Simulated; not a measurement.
Task: GaRu3C (anti-perovskite, Pm-3m) is relaxed with DFT-PBE with PAW potentials. What lattice parameters of the conventional cell result?

Result: a = 4.020 Å.

Task: Is it a metal or does it have a gap at this level?

Result: No gap at this level.

The start of the workflow was typed in or built on a structure type; neither database checked (COD, Materials Project) lists it. Whether it is the stable phase at ambient conditions was not checked. The cell was relaxed with PBE under the symmetry of its start; its stability against distortions is not shown here. No spin polarisation was allowed. Scalar-relativistic: spin–orbit coupling is off unless named, which matters more the heavier the elements.

Potentials: the earlier of the program's two PAW sets.
